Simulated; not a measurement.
Ru (hcp (Mg type)), relaxed and computed with several functionals (plane waves, PAW).

```json
[
 {"functional": "r²SCAN+D4", "a (Å)": "2.700", "c (Å)": "4.259", "V (Å³/atom)": "13.44"},
 {"functional": "PBEsol", "a (Å)": "2.690", "c (Å)": "4.251", "V (Å³/atom)": "13.32"},
 {"functional": "r²SCAN", "a (Å)": "2.705", "c (Å)": "4.266", "V (Å³/atom)": "13.51"},
 {"functional": "LDA", "a (Å)": "2.675", "c (Å)": "4.226", "V (Å³/atom)": "13.09"},
 {"functional": "PBE+D3(BJ)", "a (Å)": "2.698", "c (Å)": "4.265", "V (Å³/atom)": "13.45"},
 {"functional": "PBE", "a (Å)": "2.721", "c (Å)": "4.295", "V (Å³/atom)": "13.77"}
]
```

All cells were relaxed under the symmetry of their starts (and spin orders); stability against distortions was not tested throughout. Rows with no word on spin ran without spin polarisation. Scalar-relativistic: spin–orbit coupling is off unless named, which matters more the heavier the elements.

Potentials: the earlier of the program's two PAW sets. The files were generated under PBE; for other functionals the program regenerates the frozen cores, and for LDA and PBEsol the local potential too.

The program is a plane-wave DFT code.
